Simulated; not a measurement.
Relaxed Mg2Ge (anti-fluorite):

```
Mg2Ge
1.0
    0.00000     3.21062     3.21062
    3.21062     0.00000     3.21062
    3.21062     3.21062     0.00000
Ge Mg
1 2
Direct
  0.00000   0.00000   0.00000
  0.25000   0.25000   0.25000
  0.75000   0.75000   0.75000
```

Level of theory: PBE (plane waves to 420 eV, PAW, scalar-relativistic). k mesh 7×7×7 (Γ-centred), Fermi-Dirac smearing 0.05 eV. As the smearing reaches across the gap at some points, energies and forces of such displacements shift with the k mesh and the smearing. Mg2Ge was relaxed with its symmetry unable to fall.

One atom of the cell was then moved (with its periodic images), all else fixed, and the forces (eV/Å) came out as:

| atom | Fx | Fy | Fz |
|---|---|---|---|
| Ge1 | -0.747 | 0.000 | 0.000 |
| Mg2 | -0.603 | 0.000 | 0.000 |
| Mg3 | 1.350 | 0.000 | 0.000 |

Task: Which atom was moved, and by which vector (Å)?

Result: Mg3, by (-0.34, 0.00, 0.00), 0.34 Å in all.

(A displaced cell: forces are minus the slopes of the energy, force constants its curvatures, and phonons follow from these.)
